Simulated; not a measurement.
CsI:
```yaml
crystal:
  lattice:
    - [4.61082, 0.00000, 0.00000]
    - [0.00000, 4.61082, 0.00000]
    - [0.00000, 0.00000, 4.61082]
  atoms:
    - { symbol: Cs, position: [0.00000, 0.00000, 0.00000] }
    - { symbol: I, position: [0.50000, 0.50000, 0.50000] }
```

Relaxed with r²SCAN.

Q: Give charges and volumes of the independent atoms from Bader basins, the unnamed program at the r²SCAN level (PAW).

A: 

| atom | Bader charge (e) | Bader volume (Å³) |
|---|---|---|
| Cs1 | +0.82 | 40.9 |
| I2 | -0.82 | 57.1 |

Space group Pm-3m (CsCl type). The r²SCAN relaxation kept the symmetry of its start. Spin–orbit coupling is left out wherever it is not named.

Potentials: the later of the program's two PAW sets.
